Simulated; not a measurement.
# Property card for SnS₂

SnS2:
```yaml
crystal:
  lattice:
    - [3.70227, 0.00000, 0.00000]
    - [-1.85113, 3.20626, 0.00000]
    - [0.00000, 0.00000, 13.97479]
  atoms:
    - { symbol: Sn, position: [0.33333, 0.66667, 0.62500] }
    - { symbol: Sn, position: [0.66667, 0.33333, 0.12500] }
    - { symbol: S, position: [0.66667, 0.33333, 0.73079] }
    - { symbol: S, position: [0.33333, 0.66667, 0.23079] }
    - { symbol: S, position: [0.00000, 0.00000, 0.01921] }
    - { symbol: S, position: [0.00000, 0.00000, 0.51921] }
```

Space group P6_3mc (No. 186); conventional cell a = b = 3.7023 Å, c = 13.9748 Å, α = β = 90.00°, γ = 120.00°.

Method: the unnamed program at the PBE level (PAW). The cell and atoms are relaxed at this level. Other levels are named where they apply.

### Cell and energy

* **Volume per atom**: 27.65 Å³
* **Density**: 3.66 g/cm³
* **Formation energy from the elements (no fitted shifts)**: -0.39 eV/atom

### Electronic structure

- Band gap: 1.50 eV (indirect)
- Valence-band maximum: on the Γ–M line, 30 % of the way from Γ
- Conduction-band minimum: at M (3 equivalent valleys)
- Smallest direct gap on the standard path: 1.73 eV
- Electron effective mass: 0.26, 0.74, 2.2 mₑ (principal values)
- Hole effective mass: 0.26, 2.2, 14 mₑ (principal values)

The first step of the workflow began from a Materials Project structure, measured or hypothetical; the Crystallography Open Database copy checked does not list it. It is not the phase usual at ambient conditions (space group No. 164). The cell was relaxed with PBE under the symmetry of its start; its stability against distortions is not shown here. A crystal of weakly bound layers computed without a dispersion correction: the cell and the soft elastic constants depend strongly on that. The references are the lowest solids computed at this level, not always the standard phases. Scalar-relativistic: spin–orbit coupling is off unless named, which matters more the heavier the elements.

Potentials: the later of the program's two PAW sets.
